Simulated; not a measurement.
B$_{2}$O$_{3}$ in space group P3_121 (No. 152; B on 6c, O on 6c, O on 3a), the unnamed program at the LDA level (PAW). The conduction-band minimum lies on the Γ–A line, 89 % of the way from Γ, with 2 equivalent valleys. Second derivatives d²E/dk² of the lowest band at one valley (eV·Å²), along Cartesian directions:

```csv
direction,d²E/dk²
[100],5.203
[010],5.203
[001],5.985
[110],5.203
[101],5.601
[011],5.602
```

Task: Find the principal effective masses, the density-of-states mass and the conductivity mass.

Result: Off-diagonal terms follow from H_xy = H[110] − (H_xx + H_yy)/2, and m*/mₑ = 7.620 eV·Å² over each eigenvalue: 1.3, 1.5, 1.5. One valley's DOS mass (m₁m₂m₃)^(1/3) = 1.4, conductivity mass 3/(Σ 1/mᵢ) = 1.4 mₑ.

Task: What effective density of states Nc follows at 300 K for parabolic valleys?

Result: Nc = 2.509e19 × 2 × (1.4)^(3/2) ≈ 8.3e19 cm⁻³.

Task: With the computed static dielectric constant 6.22 (mean of the diagonal), estimate a hydrogenic donor's binding energy and radius.

Result: E = 13.606 eV × 1.4/6.22² ≈ 490 meV; a = 0.529 Å × ε/m* ≈ 2.4 Å. Semilocal masses tend to be too small where the gap is.

The workflow started from a Materials Project entry (that database holds measured and hypothetical structures alike); the Crystallography Open Database files this formula in space group No. 152, but the cells were not matched. Whether it is the stable phase at ambient conditions was not checked. The cell was relaxed with LDA under the symmetry of its start; phonons on a q-mesh show no instability.

Potentials: the later of the program's two PAW sets.
